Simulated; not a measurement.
Question: LiSn in space group P2/m (No. 10; Li on 2n, Sn on 2m, Li on 1e, Sn on 1a) is relaxed with the unnamed program at the PBE level (PAW). What lattice parameters of the conventional cell result?

Answer: a = 5.163 Å, b = 3.228 Å, c = 7.806 Å, β = 105.7°.

Question: Give the free coordinates with the occupied sites.

Answer: In one choice of origin and axes:

```csv
atom,site,symmetry,x,y,z
Li,2n,m,0.2625,0.5000,0.3282
Sn,2m,m,0.2473,0.0000,0.6612
Li,1e,2/m,0.5000,0.5000,0.0000
Sn,1a,2/m,0.0000,0.0000,0.0000
```

The workflow started from an entry of the Crystallography Open Database (COD). Whether it is the stable phase at ambient conditions was not checked. The PBE relaxation kept the symmetry of its start; whether a distortion lowers the energy is not shown. Axis ratios of metals converge slowly with the k-mesh, so a and c are less sure than the volume. Scalar-relativistic: spin–orbit coupling is off unless named, which matters more the heavier the elements.

Potentials: the later of the program's two PAW sets.
